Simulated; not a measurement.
Question: Na (dhcp (α-La type), P6_3/mmc) is relaxed with the unnamed program at the PBE level (PAW). What lattice parameters of the conventional cell result?

Answer: a = 3.752 Å, c = 12.171 Å.

The first step of the workflow began from a Materials Project structure, measured or hypothetical; the Crystallography Open Database files this formula in space group No. 194, but the cells were not matched. It is not the phase usual at ambient conditions (space group No. 229). Symmetry was held in the PBE relaxation; whether a distortion lowers the energy is not shown. Axis ratios of metals converge slowly with the k-mesh, so a and c are less sure than the volume.

Potentials: the later of the program's two PAW sets.
